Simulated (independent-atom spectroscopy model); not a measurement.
Calculated for a thin film: kinematic factor at the mean atomic weight, Rutherford cross section in the laboratory frame with L'Ecuyer screening, area = atoms × cross section. Energy loss, isotope splitting and nuclear resonances are left out, resolution is ideal, and atoms about as light as the ion give no peak. Conditions: 2.3 MeV ⁴He ions, scattering angle 160°.

Q: Which composition gives this spectrum?

| energy (keV) | relative intensity |
| --- | --- |
| 1481 | 50.7 |
| 1544 | 3.5 |
| 1946 | 100.0 |
| 2084 | 40.5 |

In this model the signal per atom, relative to the largest, is 0.0696 for the peak at 1481, 0.0873 for the peak at 1544, 0.411 for the peak at 1946, 1.00 for the peak at 2084.

A. K₂Gd₂Nb₆Cl₁₇
B. KGdNb₆Cl₁₈
C. K₂Gd₃Nb₅Cl₂₀
D. K₂Gd₂Nb₈Cl₁₇

A: B. Assignments: 1481 Cl, 1544 K, 1946 Nb, 2084 Gd. Intensity over signal per atom gives Cl 50.7/0.0696 ≈ 730, K 3.5/0.0873 ≈ 41, Nb 100.0/0.411 ≈ 240, Gd 40.5/1.00 ≈ 41, in the ratio 18 : 1 : 6 : 1.
